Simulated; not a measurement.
input.yaml:

```yaml
crystal:
  lattice:
    - [4.3102094112, 0.0, 0.0]
    - [0.0, 4.3102094112, 0.0]
    - [0.0, 0.0, 4.3102094112]
  atoms:
    - { symbol: Ra, position: [0.0, 0.0, 0.0] }
    - { symbol: Hg, position: [0.5, 0.5, 0.5] }
basis:
  ecutwfc: 600
  ecutrho_ratio: 5
kpoints:
  mp_grid: { grid: [8, 8, 8] }
hamiltonian:
  xc: pbesol
scf:
  occupations: { method: gaussian, width: 0.05 }
output:
  forces: true
  stress: true
  eigenvalues: true
```

This is a trial structure made by placing the elements on a prototype's sites, so it needn't be the stable form.

**Question.** What will the run give?

**Answer.** Pressure -1.5 GPa, gap on the mesh zero (metallic) (PBEsol, scalar-relativistic).

Output, machine lines left out:

```
Pseudopotentials: kind: paw
Pseudopotential: Ra, paw, valence charge 20, recommended cutoff 540 eV (normal), Ra.paw
Pseudopotential: Hg, paw, valence charge 20, recommended cutoff 420 eV (normal), Hg.paw
Crystal: 2 atoms, lattice volume = 80.075 Å³
Basis set: ecut = 600 eV, 2721 PW (Γ), exchange–correlation on 80×80×80 points (8 copies of the dense FFT grid, shifted against one another)
Bands: 24, of which v1, the nominal top of the filled ones, is band 20 counted from 1 (19 counted from 0)
Symmetry: 48 space group operations
Space group: Pm-3m (ITA 221), of the structure as read, at distance tolerance 4.3e-5 Å
k-points: 35 of 512
Initial density: superposition of atomic densities (chi_scale 0.1, normalization cell, long waves kept (reshape's long-wave potential 0.00 eV rms))
Initial wavefunctions: pseudopotential atomic-orbital guess
Functional: x = pbesol(κ = 0.804, μ = 0.12346), c = pbesol(β = 0.046)
```

SCF trace (energy estimate counted from the last row):
```tsv
iteration	ΔE (eV)	density residual (eV)
1	-5.027	1.98e1
2	-0.883	2.37e0
3	-0.176	4.61e-1
4	-2.5e-03	1.10e-2
5	4.6e-05	3.37e-4
6	-5.0e-06	2.86e-5
7	0.000	1.13e-6
8	0.000	2.79e-8
```

```
SCF 1 converged in 8 iterations: F = -28854.325682 eV  dr2 = 2.79e-8
SCF converged after 8 iterations
Free energy (F): -28854.325682 eV
E sigma→0 (E₀):  -28854.323859 eV
Entropy (-TS):   -0.003645 eV (-1.822 meV/atom)
Fermi energy:    10.723863 eV
--- Forces (eV/Å), atoms counted from 1 ---
  atom   1  Ra     0.00000000     0.00000000     0.00000000
  atom   2  Hg     0.00000000     0.00000000     0.00000000
--- Stress (GPa, compression-positive) ---
       -1.450343       0.000000       0.000000
        0.000000      -1.450343       0.000000
        0.000000       0.000000      -1.450343
  P = ⅓ Tr σ = -1.4503 GPa (-14.503 kbar)
```

Total energies depend on the potentials used, so only differences within one code and one set of settings carry meaning.

These numbers lack spin–orbit coupling.

Run times: of two timed runs behind this (PBEsol single point; inputs of 2 atoms), the shorter took 2.7 s of wall time and the longer 7.3 s, on 4 threads (processor not recorded). The program was a development build.
